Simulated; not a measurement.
Input and command of a plane-wave DFT calculation:

```yaml
crystal:
  lattice:
    - [-2.5322798504, 2.5322798504, 8.1987912533]
    - [2.5322798504, -2.5322798504, 8.1987912533]
    - [2.5322798504, 2.5322798504, -8.1987912533]
  atoms:
    - { symbol: Rb, position: [0.356995233, 0.3816765493, 0.0246813163] }
    - { symbol: Rb, position: [0.643004767, 0.6183234507, -0.0246813163] }
    - { symbol: Mg, position: [0.0, 0.0, 0.0] }
    - { symbol: Cl, position: [0.1538926144, 0.1505628712, -0.0033297432] }
    - { symbol: Cl, position: [0.8461073856, 0.8494371288, 0.0033297432] }
    - { symbol: Cl, position: [0.5, 0.0, 0.5] }
    - { symbol: Cl, position: [0.0, 0.5, 0.5] }
basis:
  ecutwfc: 420
kpoints:
  mp_grid: { grid: [6, 6, 6] }
hamiltonian:
  xc: pbe
scf:
  occupations: { method: gaussian, width: 0.05 }
output:
  forces: true
  stress: true
  eigenvalues: true
```

```bash
dft run input.yaml --threads 2 --pin off --max-ram 5120MiB --backend cpu --events-out ev --progress --plain --runs-dir out
```

Processor: Arm Neoverse V2, 2 threads, on a host shared with other jobs.

Task: Estimate time, memory and problem size.

Result: About 10 s on 2 threads of Arm Neoverse V2, on a shared host, peak memory 0.65 GiB. It solves 35 bands at 68 k points (the mesh reduced by the symmetry that the task leaves, which can be less than the crystal's) with about 4095 plane waves, in 6 SCF iterations.
